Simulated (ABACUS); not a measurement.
Input and output of a self-consistent single point for CdSe (F-43m, 8 atoms in the cell; from Materials Project mp-2691, changed as shown) (ABACUS).

Method: PBE, numerical atomic orbitals SZP (confined pseudo-atomic orbitals with Gaussian additions; energy shift 0.003 Ry), PseudoDojo 0.5 standard norm-conserving PBE (tails mended) pseudopotentials run with ABACUS.

The change in words: lattice scaled by 0.98. Reference geometry (F-43m):
```yaml
crystal:
  lattice:
    - [6.19581, 0.00000, 0.00000]
    - [0.00000, 6.19581, 0.00000]
    - [0.00000, 0.00000, 6.19581]
  atoms:
    - { symbol: Cd, position: [0.00000, 0.00000, 0.00000] }
    - { symbol: Cd, position: [0.00000, 0.50000, 0.50000] }
    - { symbol: Cd, position: [0.50000, 0.00000, 0.50000] }
    - { symbol: Cd, position: [0.50000, 0.50000, 0.00000] }
    - { symbol: Se, position: [0.25000, 0.25000, 0.25000] }
    - { symbol: Se, position: [0.25000, 0.75000, 0.75000] }
    - { symbol: Se, position: [0.75000, 0.25000, 0.75000] }
    - { symbol: Se, position: [0.75000, 0.75000, 0.25000] }
```

Reference input (self-consistent single point, DFT, PBE, numerical atomic orbitals SZP (confined pseudo-atomic orbitals with Gaussian additions; energy shift 0.003 Ry), PseudoDojo 0.5 standard norm-conserving PBE (tails mended) pseudopotentials): basis = SZP numerical atomic orbitals, energy shift 0.003 Ry; KPT = Gamma 4 4 4 0 0 0; basis_type = lcao; ecutwfc = 100 Ry; smearing_method = fd; smearing_sigma = 0.00367493 Ry; potentials = PseudoDojo 0.5 standard norm-conserving PBE (tails mended); symmetry = 1; ks_solver = scalapack_gvx; scf_nmax = 100; scf_thr = 1.0e-07; mixing_type = broyden. This run's input differs from it in these lines:

```diff
@@ -32,5 +32,5 @@
 LATTICE_VECTORS
-   6.1958050000    0.0000000000    0.0000000000
-   0.0000000000    6.1958050000    0.0000000000
-   0.0000000000    0.0000000000    6.1958050000
+   6.0718890000    0.0000000000    0.0000000000
+   0.0000000000    6.0718890000    0.0000000000
+   0.0000000000    0.0000000000    6.0718890000
```

Output (repeated stretches shortened):

```
 SELF-CONSISTENT
 -------------------------------------------

                  longest orb rcut (Bohr) = 8.1
   longest nonlocal projector rcut (Bohr) = 1.94
                     search radius (Bohr) = 20.1

                          real space grid = [ 75, 75, 75 ]
                                 init_chg = atomic

 LCAO ALGORITHM --------------- ION=   1  ELEC=   1--------------------------------

 Density error is 0.0323288648871
 E_KohnSham     -2372.7362401286     -32282.7327168458
 E_Fermi        0.5928237971         8.0657815504

 LCAO ALGORITHM --------------- ION=   1  ELEC=   2--------------------------------

   [... lines left out ...]

   [... 6 blocks of this kind left out ...]

 LCAO ALGORITHM --------------- ION=   1  ELEC=   9--------------------------------

 Density error is 1.05409106524e-07
 E_KohnSham     -2372.7382754711     -32282.7604091005
 E_Fermi        0.6035099541         8.2111741757

 LCAO ALGORITHM --------------- ION=   1  ELEC=  10--------------------------------

 Density error is 1.35181676266e-08
 E_KohnSham     -2372.7382754710     -32282.7604090994
 E_KS(sigma->0) -2372.7382752281     -32282.7604057938
 E_entropy(-TS) -0.0000004859        -0.0000066112
 E_Fermi        0.6035099394         8.2111739757
 charge density convergence is achieved
 final etot is -32282.760409 eV
 EFERMI = 8.2111739757 eV

 STATE ENERGY(eV) AND OCCUPATIONS    NSPIN == 1
   [... 84 lines left out ...]

 TOTAL-FORCE (eV/Angstrom)
                       Cd1         0.0000000000         0.0000000000         0.0000000000
                       Cd2         0.0000000000         0.0000000000         0.0000000000
                       Cd3         0.0000000000         0.0000000000         0.0000000000
                       Cd4         0.0000000000         0.0000000000         0.0000000000
                       Se1         0.0000585018         0.0000585018         0.0000585018
                       Se2         0.0000585018        -0.0000585018        -0.0000585018
                       Se3        -0.0000585018         0.0000585018        -0.0000585018
   [... lines left out ...]

 TOTAL-STRESS (KBAR)
        52.0622117968        -0.0000000000         0.0000000000
         0.0000000000        52.0622117968        -0.0000000000
        -0.0000000000        -0.0000000000        52.0622117968
 TOTAL-PRESSURE: 52.062212 KBAR

 --------------------------------------------
 !FINAL_ETOT_IS -32282.7604090993590944 eV
 --------------------------------------------
```

The run converged in 10 iterations. Against the reference run the free energy rises by 36.8 meV/atom, the pressure goes from 1.69 to 5.21 GPa and the gap on the mesh goes from 0.724 to 0.909 eV.

The atom-centred basis is finite, which shifts total energies, pressures and gaps against plane waves. A single-zeta basis is rough, for pressures and forces above all. The structure comes from a collection of computed structures, made at another level of theory; the collection holds predicted forms beside known ones. Its lattice was then scaled.

Cost on one core: about 30 core-seconds (a rough figure).

The atomic orbitals were generated for these runs; they are not ABACUS's published sets and were checked against plane waves on a few crystals only.

“Tails mended”: in these copies of the files the far tail of each local potential was reset to the Coulomb form.
